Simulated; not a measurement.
Input:

Input:
```yaml
crystal:
  lattice:
    - [4.8772765343, 0.0, 0.0]
    - [0.0, 4.8772765343, 0.0]
    - [0.0, 0.0, 4.8772765343]
  atoms:
    - { symbol: Al, position: [0.8441108892, 0.8441108892, 0.8441108892] }
    - { symbol: Al, position: [0.6558891108, 0.1558891108, 0.3441108892] }
    - { symbol: Al, position: [0.3441108892, 0.6558891108, 0.1558891108] }
    - { symbol: Al, position: [0.1558891108, 0.3441108892, 0.6558891108] }
    - { symbol: Pt, position: [0.1549104787, 0.1549104787, 0.1549104787] }
    - { symbol: Pt, position: [0.3450895213, 0.8450895213, 0.6549104787] }
    - { symbol: Pt, position: [0.6549104787, 0.3450895213, 0.8450895213] }
    - { symbol: Pt, position: [0.8450895213, 0.6549104787, 0.3450895213] }
kpoints:
  mp_grid: { grid: [9, 9, 9] }
hamiltonian:
  xc: r2scan
  pseudopotentials: { paw: { folder: ./paw }, kind: paw }
scf:
  occupations: { method: gaussian, width: 0.1 }
relax:
  f_tol: 0.002
  max_steps: 60
  cell: { stress_tol: 0.015 }
output: { eigenvalues: true }
```

Output (shortened):

```
Pseudopotential: Al, paw, valence charge 3
Pseudopotential: Pt, paw, valence charge 18
Functional definition: r2SCAN
Crystal: 8 atoms, lattice volume = 116.020 Å³
Basis set: ecut = 500 eV, 2945 PW (Γ), exchange–correlation on 144×144×144 points (64 copies of the dense FFT grid, shifted against one another)
Bands: 51, of which v1, the nominal top of the filled ones, is band 42 counted from 1 (41 counted from 0)
Symmetry: 12 space group operations
Space group: P213 (ITA 198), of the structure as read, at distance tolerance 4.9e-5 Å
k-points: 45 of 729 (time reversal used)
SCF iter   1: F=—  HF=-52325.290683 eV  |F-HF|=—  |Δ(HF+E_count)|=         —  Δρ=8.46e-2  dr2=1.01e1  dr2_τ=5.25e-1  ethr=3.10e-3  ⟨swp⟩=7.6  Hψ=9119  notcnv=0  defer=6
preconditioner: auto → Resta (q_TF=auto, 2.585 Å⁻¹)
SCF iter   2: F=—  HF=-52323.354525 eV  |F-HF|=—  |Δ(HF+E_count)|=    1.94e0  Δρ=2.59e-2  dr2=5.42e-1  dr2_τ=3.60e-1  ethr=3.10e-3  ⟨swp⟩=2.4  Hψ=4346  notcnv=0  defer=130
SCF iter   3: F=—  HF=-52323.537759 eV  |F-HF|=—  |Δ(HF+E_count)|=   1.83e-1  Δρ=1.33e-2  dr2=1.42e-1  dr2_τ=5.69e-3  ethr=6.46e-4  ⟨swp⟩=2.1  Hψ=2764  notcnv=0  defer=130
SCF iter   4: F=—  HF=-52323.555579 eV  |F-HF|=—  |Δ(HF+E_count)|=   1.78e-2  Δρ=1.71e-3  dr2=5.63e-3  dr2_τ=8.30e-5  ethr=1.69e-4  ⟨swp⟩=3.0  Hψ=3549  notcnv=0  defer=130
SCF iter   5: F=—  HF=-52323.555635 eV  |F-HF|=—  |Δ(HF+E_count)|=   5.64e-5  Δρ=8.27e-4  dr2=9.50e-4  dr2_τ=1.02e-4  ethr=6.71e-6  ⟨swp⟩=2.0  Hψ=3337  notcnv=0  defer=130
SCF iter   6: F=—  HF=-52323.555438 eV  |F-HF|=—  |Δ(HF+E_count)|=   1.97e-4  Δρ=7.50e-5  dr2=6.33e-6  dr2_τ=1.17e-6  ethr=1.13e-6  ⟨swp⟩=2.0  Hψ=3238  notcnv=0  defer=130
SCF iter   7: F=—  HF=-52323.555442 eV  |F-HF|=—  |Δ(HF+E_count)|=   3.79e-6  Δρ=2.69e-5  dr2=1.02e-6  dr2_τ=1.39e-8  ethr=7.54e-9  ⟨swp⟩=2.0  Hψ=3420  notcnv=0  defer=130
SCF iter   8: F=-52323.555444 eV  HF=-52323.555444 eV  |F-HF|=7.87e-8  |Δ(HF+E_count)|=   2.08e-6  Δρ=7.73e-6  dr2=8.33e-8  dr2_τ=2.23e-9  ethr=1.19e-10  ⟨swp⟩=9.6  Hψ=11390  notcnv=0
SCF 1 converged in 8 iterations: F = -52323.555444 eV  dr2 = 8.33e-8
relax step   1: F+E_penalty+E_count = -52323.55544419 eV  Δ(F+E_penalty+E_count) = +0.000e0 eV  max|allowed force component| = 1.231e-3 eV/Å  Δτ_max = 0.0000 Å  P = +0.032 GPa  Ω = 116.020 Å³  (8 SCF iters, dr2 threshold 1.00e-7 eV, accepted)
Crystal: 8 atoms, lattice volume = 116.050 Å³
iter 1 solved again at ethr=1.89e-9 eV; its pass at ethr=3.10e-3 eV (dr2=1.58e-6 eV) is discarded
SCF iter   1: F=—  HF=-52323.555420 eV  |F-HF|=—  |Δ(HF+E_count)|=         —  Δρ=3.32e-5  dr2=1.65e-6  dr2_τ=2.72e-5  ethr=1.89e-9  ⟨swp⟩=2.0  Hψ=9686  notcnv=0
preconditioner: auto → Resta (q_TF=auto, 2.585 Å⁻¹)
SCF iter   2: F=—  HF=-52323.555436 eV  |F-HF|=—  |Δ(HF+E_count)|=   1.59e-5  Δρ=1.60e-5  dr2=1.88e-7  dr2_τ=6.40e-8  ethr=1.89e-9  ⟨swp⟩=2.0  Hψ=4007  notcnv=0
SCF iter   3: F=—  HF=-52323.555436 eV  |F-HF|=—  |Δ(HF+E_count)|=   4.84e-8  Δρ=8.18e-6  dr2=5.39e-8  dr2_τ=5.59e-9  ethr=2.24e-10  ⟨swp⟩=1.2  Hψ=2429  notcnv=0
SCF iter   4: F=-52323.555436 eV  HF=-52323.555436 eV  |F-HF|=2.59e-9  |Δ(HF+E_count)|=   3.06e-8  Δρ=1.33e-6  dr2=1.87e-9  dr2_τ=5.71e-11  ethr=3.11e-12  ⟨swp⟩=3.0  Hψ=9726  notcnv=0
SCF 2 converged in 4 iterations: F = -52323.555436 eV  dr2 = 1.87e-9
relax step   2: F+E_penalty+E_count = -52323.55543610 eV  Δ(F+E_penalty+E_count) = +8.090e-6 eV  max|allowed force component| = 5.831e-4 eV/Å  Δτ_max = 0.0002 Å  P = -0.022 GPa  Ω = 116.050 Å³  energy of the carried Pulay correction = -1.058e-5 eV  (4 SCF …
Crystal: 8 atoms, lattice volume = 116.040 Å³
iter 1 solved again at ethr=2.24e-10 eV; its pass at ethr=3.10e-3 eV (dr2=1.88e-7 eV) is discarded
SCF iter   1: F=—  HF=-52323.555440 eV  |F-HF|=—  |Δ(HF+E_count)|=         —  Δρ=1.14e-5  dr2=2.07e-7  dr2_τ=1.38e-6  ethr=2.24e-10  ⟨swp⟩=2.0  Hψ=9686  notcnv=0
preconditioner: auto → Resta (q_TF=auto, 2.585 Å⁻¹)
SCF iter   2: F=—  HF=-52323.555441 eV  |F-HF|=—  |Δ(HF+E_count)|=   1.02e-6  Δρ=4.86e-6  dr2=1.88e-8  dr2_τ=8.64e-9  ethr=2.24e-10  ⟨swp⟩=2.0  Hψ=4006  notcnv=0
SCF iter   3: F=—  HF=-52323.555441 eV  |F-HF|=—  |Δ(HF+E_count)|=   1.89e-9  Δρ=2.34e-6  dr2=4.80e-9  dr2_τ=4.11e-10  ethr=2.24e-11  ⟨swp⟩=2.4  Hψ=3446  notcnv=0
SCF iter   4: F=-52323.555441 eV  HF=-52323.555441 eV  |F-HF|=1.38e-10  |Δ(HF+E_count)|=   1.50e-9  Δρ=3.58e-7  dr2=1.51e-10  dr2_τ=2.81e-12  ethr=1.38e-12  ⟨swp⟩=2.9  Hψ=8265  notcnv=0
SCF 3 converged in 4 iterations: F = -52323.555441 eV  dr2 = 1.51e-10
relax step   3: F+E_penalty+E_count = -52323.55544058 eV  Δ(F+E_penalty+E_count) = -4.484e-6 eV  max|allowed force component| = 4.672e-4 eV/Å  Δτ_max = 0.0000 Å  P = -0.004 GPa  Ω = 116.040 Å³  energy of the carried Pulay correction = -7.044e-6 eV  (4 SCF …
Crystal: 8 atoms, lattice volume = 116.040 Å³
iter 1 solved again at ethr=4.70e-8 eV; its pass at ethr=3.10e-3 eV (dr2=3.95e-5 eV) is discarded
SCF iter   1: F=—  HF=-52323.555432 eV  |F-HF|=—  |Δ(HF+E_count)|=         —  Δρ=3.80e-7  dr2=1.63e-10  dr2_τ=1.14e-11  ethr=4.70e-8  ⟨swp⟩=3.2  Hψ=15008  notcnv=0
preconditioner: auto → Resta (q_TF=auto, 2.585 Å⁻¹)
SCF iter   2: F=—  HF=-52323.555441 eV  |F-HF|=—  |Δ(HF+E_count)|=   8.59e-6  Δρ=2.79e-7  dr2=8.91e-11  dr2_τ=1.26e-11  ethr=1.00e-12  ⟨swp⟩=3.5  Hψ=5935  notcnv=0
SCF iter   3: F=—  HF=-52323.555441 eV  |F-HF|=—  |Δ(HF+E_count)|=  7.28e-11  Δρ=1.31e-7  dr2=2.08e-11  dr2_τ=5.47e-12  ethr=1.00e-12  ⟨swp⟩=1.0  Hψ=2295  notcnv=0
SCF iter   4: F=-52323.555441 eV  HF=-52323.555441 eV  |F-HF|=4.37e-11  |Δ(HF+E_count)|=  2.91e-11  Δρ=7.72e-8  dr2=3.79e-12  dr2_τ=3.50e-12  ethr=1.00e-12  ⟨swp⟩=5.4  Hψ=10329  notcnv=0
SCF 4 converged in 4 iterations: F = -52323.555441 eV  dr2 = 3.79e-12
relax step   4: F+E_penalty+E_count = -52323.55544058 eV  Δ(F+E_penalty+E_count) = -1.310e-10 eV  max|allowed force component| = 4.675e-4 eV/Å  Δτ_max = 0.0000 Å  P = -0.004 GPa  Ω = 116.040 Å³  stress off target by 3.87e-3 GPa  SCF on the basis re-selected …
basis re-selected at this cell: Δ(F+E_penalty+E_count) = -1.310e-10 eV, ΔP =  0.000 GPa vs the last step
the relaxation is at rest under the 12 symmetry operations that the run kept from its start: a minimum is not shown …
SCF converged after 4 iterations
Stability not checked: this state was not tested for a lower state beside it, because too few of the mixer's solves of this state at the end of the SCF gave a …
Free energy (F): -52323.555441 eV
Harris-Foulkes:  -52323.555441 eV  (|F-HF|=4.37e-11)
Internal energy: -52323.551011 eV  (E = F + TS)
E sigma→0 (E₀):  -52323.553226 eV
Entropy (-TS):   -0.004429 eV (-0.554 meV/atom)
Fermi energy:    16.650385 eV
--- Per-component energies (eV) ---
  E_band       = -945.286551
  E_kinetic    = 2495.082929
  E_local      = -8541.483033  (includes V_loc(G=0)·N_el)
  E_nonlocal   = 854.877767
  E_hartree    = 3420.216272
  E_xc         = -1030.504571
  E_vxc        = -1342.631218  (∫ρ·V_xc dr)
  E_paw        = -39939.328558  (= ΣΔE_a)
  E_vpaw       = -1339.167732  (= ΣTr[D̂ρ^β])
  E_aug_tail   = 0.002921  (compensation charges beyond the density's cutoff)
  E_vtau       = 87.599374  (kinetic-family band-sum trace: ∫τ·v_τ [+ j·A + Jᵃ·Aᵃ] dr)
  E_ewald      = -9581.247839
  E_core_change = -1.166900  (= ΣΔE_core)
  E_smearing   = -0.004429  (= −TS)
  E_closure    = 0.000000  (closes the sum)
  Σ components = -52323.555441   (vs F -52323.555441, Δ=0.00e0)
  [band-id]    e_kinetic+e_local+e_nonlocal+2·e_hartree+e_vxc+e_vpaw+e_augmentation_tail+e_vtau = -945.286446   (vs E_band -945.286551, Δ=1.04e-4)
--- Forces (eV/Å), atoms counted from 1 ---
  atom   1  Al     0.00024761     0.00024761     0.00024761
  atom   2  Al    -0.00024761    -0.00024761     0.00024761
  atom   3  Al     0.00024761    -0.00024761    -0.00024761
  atom   4  Al    -0.00024761     0.00024761    -0.00024761
  atom   5  Pt     0.00046752     0.00046752     0.00046752
  atom   6  Pt    -0.00046752    -0.00046752     0.00046752
  atom   7  Pt     0.00046752    -0.00046752    -0.00046752
  atom   8  Pt    -0.00046752     0.00046752    -0.00046752
  max |Σ_I F_I| component: 6.26e-17 eV/Å
--- Stress (GPa, compression-positive) ---
       -0.003867       0.000000       0.000000
        0.000000      -0.003867       0.000000
        0.000000       0.000000      -0.003867
  P = ⅓ Tr σ = -0.0039 GPa (-0.039 kbar)
--- Band table (eV; the first three rows and the last of 45) ---
  k-point 0: bands = ["-84.2074", "-84.2001", "-84.2001", "-84.2001", "-37.8364", "-37.8364", "-37.8364", "-37.7869", "-37.7869", "-37.7869", "-37.7713", "-37.7330", "-37.7330", "-37.7059", "-37.7059", "-37.7059", "4.8991", "9.4185", "9.4185", "9.4185", …
  k-point 1: bands = ["-84.2073", "-84.2009", "-84.2001", "-84.1996", "-37.8414", "-37.8371", "-37.8297", "-37.7955", "-37.7890", "-37.7763", "-37.7726", "-37.7323", "-37.7311", "-37.7075", "-37.7072", "-37.7053", "4.9950", "9.1539", "9.4409", "9.5404", …
  k-point 2: bands = ["-84.2068", "-84.2018", "-84.1999", "-84.1993", "-37.8445", "-37.8390", "-37.8220", "-37.8012", "-37.7941", "-37.7764", "-37.7645", "-37.7308", "-37.7264", "-37.7107", "-37.7098", "-37.7058", "5.2796", "8.6377", "9.4938", "9.6162", …
  k-point 44: bands = ["-84.2026", "-84.2024", "-84.2015", "-84.2014", "-37.8364", "-37.8356", "-37.8299", "-37.8287", "-37.7738", "-37.7718", "-37.7615", "-37.7593", "-37.7105", "-37.7094", "-37.7055", "-37.7046", "8.6105", "8.9050", "8.9378", "8.9633", …
--- Relaxed structure (3 steps of the walk, 3 accepted, 1 SCFs on fresh bases) ---
  F+E_penalty+E_count = -52323.55544058 eV   max|allowed force component| = 4.675e-4 eV/Å   (the final SCF, on the basis selected at the relaxed cell)
  cell:  # Å, volume = 116.0399 Å³
    - [4.877558641601975, 0.0, 0.0]
    - [0.0, 4.877558641601975, 0.0]
    - [0.0, 0.0, 4.877558641601975]
  atoms:
    - { symbol: Al, position: [0.8441224507566517, 0.8441224507566517, 0.8441224507566517] }
    - { symbol: Al, position: [0.6558775492433483, 0.1558775492433483, 0.34412245075665177] }
    - { symbol: Al, position: [0.34412245075665177, 0.6558775492433483, 0.1558775492433483] }
    - { symbol: Al, position: [0.1558775492433483, 0.34412245075665177, 0.6558775492433483] }
    - { symbol: Pt, position: [0.15493451134808228, 0.15493451134808228, 0.15493451134808228] }
    - { symbol: Pt, position: [0.3450654886519177, 0.8450654886519178, 0.6549345113480823] }
    - { symbol: Pt, position: [0.6549345113480823, 0.3450654886519177, 0.8450654886519178] }
    - { symbol: Pt, position: [0.8450654886519178, 0.6549345113480823, 0.3450654886519177] }
```

Cost: about 100 core-seconds (a rough figure) on shared cores.

Space group P2_13. The first step of the workflow began from a Materials Project structure, measured or hypothetical; the Crystallography Open Database copy checked does not list it. This is the ordered, chiral FeSi-type (B20) structure, in which AlPt is known to crystallise. Symmetry was held in the r²SCAN relaxation; whether a distortion lowers the energy is not shown. No spin polarisation was allowed. Spin–orbit coupling is left out wherever it is not named.

Potentials: the earlier of the program's two PAW sets. The files were generated under PBE; for other functionals the program regenerates the frozen cores, and for LDA and PBEsol the local potential too.

The program is a plane-wave DFT code.
